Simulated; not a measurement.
Task: AlN (rock salt, Fm-3m) is relaxed with PBEsol in a plane-wave PAW code. What lattice parameters of the conventional cell result?

Result: a = 4.045 Å.

Task: Is it a metal or does it have a gap at this level?

Result: A gap of 4.55 eV, indirect.

This is a known high-pressure phase of the composition, computed here at zero pressure and temperature. The PBEsol relaxation kept the symmetry of its start; phonons on a q-mesh show no instability. The volume moved by -16 % from the start of the relaxation.

Potentials: the later of the program's two PAW sets.
